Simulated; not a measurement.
YbZn:
```cif
data_YbZn
_chemical_formula_sum 'Zn1 Yb1'
_space_group_name_H-M_alt 'P 1'
_space_group_IT_number 1
_cell_length_a 3.54404
_cell_length_b 3.54404
_cell_length_c 3.54404
_cell_angle_alpha 90.000
_cell_angle_beta 90.000
_cell_angle_gamma 90.000
loop_
_space_group_symop_operation_xyz
  'x, y, z'
loop_
_atom_site_label
_atom_site_type_symbol
_atom_site_fract_x
_atom_site_fract_y
_atom_site_fract_z
_atom_site_occupancy
Zn1 Zn 0.50000 0.50000 0.50000 1
Yb1 Yb 0.00000 0.00000 0.00000 1
```

Relaxed with r²SCAN.

### Question
Tabulate the valence density and the electron localisation function along the shortest Yb–Yb contact (3.54 Å), r²SCAN (plane waves, PAW).

### Answer


```tsv
distance from Yb (Å)	density (e/Å³)	ELF
0.35	21.22	0.78
0.53	9.54	0.81
0.71	3.40	0.72
0.89	1.12	0.52
1.06	0.41	0.25
1.24	0.17	0.08
1.42	0.10	0.05
1.59	0.08	0.06
1.77	0.07	0.07
1.95	0.08	0.06
2.13	0.10	0.05
2.30	0.17	0.08
2.48	0.41	0.25
2.66	1.12	0.52
2.84	3.40	0.72
3.01	9.54	0.81
3.19	21.22	0.78
```

The density is the valence pseudo-density with augmentation charge, so density and ELF within about 1 Å of a nucleus are not all-electron values.

Space group Pm-3m (CsCl type). The workflow started from an entry of the Crystallography Open Database (COD). Whether it is the stable phase at ambient conditions was not checked. Symmetry was held in the r²SCAN relaxation; whether a distortion lowers the energy is not shown. The workflow began spin-polarised and lost its moments. The cell computed holds one Yb atom, so no antiferromagnetic order was within reach. The 4f shell is in the valence. No Hubbard U is applied. Spin–orbit coupling is left out wherever it is not named.

Potentials: the later of the program's two PAW sets.
